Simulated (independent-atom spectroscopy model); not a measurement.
X-ray reflectivity of Si / InP

Simulated: specular X-ray reflectivity by Parratt recursion with Névot-Croce roughness and Henke factors; no beam divergence or background; θ is the grazing angle of incidence, not 2θ. Photon energy 8047.8 eV; layers from the top.

```tsv
layer	density (g/cm³)	thickness (nm)	roughness of its top (nm)
Si	2.25	5.28	0.93
InP	4.81	substrate	0.48
```

```
θ (°)  log₁₀ R
  0.1    -0.01
 0.15    -0.02
  0.2    -0.04
 0.25    -0.09
  0.3    -0.42
 0.35    -1.39
  0.4    -2.18
 0.45    -3.07
  0.5    -3.84
 0.55    -3.37
  0.6    -3.13
 0.65    -3.05
  0.7    -3.04
 0.75    -3.09
  0.8    -3.17
 0.85    -3.28
  0.9    -3.42
 0.95    -3.59
    1    -3.78
 1.05    -4.00
  1.1    -4.25
 1.15    -4.53
  1.2    -4.80
 1.25    -5.03
  1.3    -5.12
 1.35    -5.11
  1.4    -5.07
 1.45    -5.05
  1.5    -5.05
 1.55    -5.07
  1.6    -5.13
 1.65    -5.20
  1.7    -5.29
 1.75    -5.40
  1.8    -5.52
 1.85    -5.64
  1.9    -5.76
 1.95    -5.88
    2    -5.99
 2.05    -6.09
  2.1    -6.18
 2.15    -6.25
  2.2    -6.32
 2.25    -6.39
  2.3    -6.46
 2.35    -6.53
  2.4    -6.61
 2.45    -6.69
  2.5    -6.78
 2.55    -6.87
```

The reflectivity stays below one half from 0.3° on. Away from its ends the grid shows 2 minima deeper than 0.02 in log₁₀ R, and log₁₀ R is -6.9 at 2.55°.
